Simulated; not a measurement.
Be₁₂W:
```cif
data_Be24W2
_chemical_formula_sum 'Be24 W2'
_space_group_name_H-M_alt 'I4/mmm'
_space_group_IT_number 139
_space_group_name_Hall '-I 4 2'
_cell_length_a 7.17165
_cell_length_b 7.17165
_cell_length_c 4.18164
_cell_angle_alpha 90.000
_cell_angle_beta 90.000
_cell_angle_gamma 90.000
loop_
_atom_site_label
_atom_site_type_symbol
_atom_site_symmetry_multiplicity
_atom_site_Wyckoff_symbol
_atom_site_fract_x
_atom_site_fract_y
_atom_site_fract_z
_atom_site_occupancy
Be1 Be 8 i 0.00000 0.35060 0.00000 1
Be2 Be 8 f 0.25000 0.25000 0.25000 1
Be3 Be 8 j 0.00000 0.21061 0.50000 1
W1 W 2 a 0.00000 0.00000 0.00000 1
```
(The calculation used a cell of 13 atoms; values per cell refer to that cell.)

This is the PBEsol-relaxed structure.

### Question
All from PBEsol (plane waves, PAW), unless another level is named. Predict the formation energy from the elements (no fitted shifts).

### Answer
-0.100 eV/atom.

### Question
Next, the density of states at the Fermi level?

### Answer
0.09 states/eV per atom (mean over ±0.08 eV).

### Question
Give the gap with spin–orbit coupling.

### Answer
none (metallic).

The first step of the workflow began from a Materials Project structure, measured or hypothetical; the Crystallography Open Database copy checked does not list it. Its standing as an ambient phase is unchecked. The PBEsol relaxation kept the symmetry of its start; of distortions, only those at the zone centre were tested. The run is not spin-polarised. The references are the lowest solids computed at this level, not always the standard phases. Scalar-relativistic: spin–orbit coupling is off unless named, which matters more the heavier the elements.

Potentials: the later of the program's two PAW sets.
